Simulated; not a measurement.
A generated cell, not matched to a known phase here, of ZrRu2: Cmcm (No. 63), oS12; a = 3.7786 Å, b = 12.3791 Å, c = 4.0406 Å, α = β = γ = 90.00°; Ru 4c (0.000, 0.093, 0.250); Ru 4c (0.000, 0.747, 0.250); Zr 4c (0.000, 0.406, 0.250). Level of theory: PBEsol (plane waves to 420 eV, PAW, scalar-relativistic). Element references, the lowest calculated here: Ru (P6₃/mmc), Zr (P6/mmm, not the ambient form).

Total energies (eV/atom, σ → 0; comparable only within this code, potentials and settings):

| phase | E (eV/atom) |
|---|---|
| ZrRu2 (Cmcm) | -5254.037 |
| Ru (P6₃/mmc) | -5816.504 |
| Zr (P6/mmm) | -4128.645 |
| ZrRu (Pm-3m) | -4973.206 |

### Question
What is the formation energy of this Cmcm form of ZrRu2 from the elements?

### Answer
E_f = -5254.037 − [1 × (-4128.645) + 2 × (-5816.504)] / 3 = -0.15 eV/atom (-0.5 eV per formula unit).

### Question
How does this cell stand against the other phases calculated?

### Answer
It lies 0.27 eV/atom above their hull: ZrRu2 → Ru + ZrRu (ZrRu Pm-3m, Ru P6₃/mmc) releases that much. A lower structure of this composition may exist.

Hull of the energies calculated here, no anion corrections, zero temperature, no zero-point energy; an uncalculated phase could lie lower. Values are rounded to 0.01 eV/atom. Not shown to be the ambient phase of their composition (a lower form may be missing, and a cell relaxed within its start's symmetry can be a saddle point): ZrRu2 (Cmcm). The compounds carry no spin polarisation.
